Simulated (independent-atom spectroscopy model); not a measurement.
X-ray reflectivity of GaN / Ti / InP

Model calculation of the specular X-ray reflectivity by Parratt recursion with Névot-Croce roughness and Henke factors; no beam divergence or background; θ is the grazing angle of incidence, not 2θ. Photon energy 8047.8 eV; layers from the top.

```
layer  density (g/cm³)  thickness (nm)  roughness of its top (nm)
  GaN             5.62            6.12                       0.34
   Ti             4.14            24.2                        0.9
  InP             4.81       substrate                       0.45
```

(θ (°), log₁₀ R): (0.080, -0.01), (0.110, -0.01), (0.140, -0.01), (0.170, -0.02), (0.200, -0.02), (0.230, -0.03), (0.260, -0.06), (0.290, -0.22), (0.320, -0.45), (0.350, -0.75), (0.380, -0.93), (0.410, -1.05), (0.440, -1.26), (0.470, -1.48), (0.500, -1.59), (0.530, -1.71), (0.560, -1.92), (0.590, -2.14), (0.620, -2.26), (0.650, -2.34), (0.680, -2.51), (0.710, -2.73), (0.740, -2.81), (0.770, -2.80), (0.800, -2.86), (0.830, -3.00), (0.860, -3.06), (0.890, -3.01), (0.920, -3.00), (0.950, -3.08), (0.980, -3.18), (1.010, -3.21), (1.040, -3.19), (1.070, -3.22), (1.100, -3.34), (1.130, -3.45), (1.160, -3.47), (1.190, -3.48), (1.220, -3.55), (1.250, -3.69), (1.280, -3.79), (1.310, -3.80), (1.340, -3.81), (1.370, -3.89), (1.400, -4.02), (1.430, -4.07), (1.460, -4.04), (1.490, -4.05), (1.520, -4.14), (1.550, -4.23)

The reflectivity stays below one half from 0.32° on. Away from its ends the grid shows 3 minima deeper than 0.02 in log₁₀ R, and log₁₀ R is -4.2 at 1.55°.
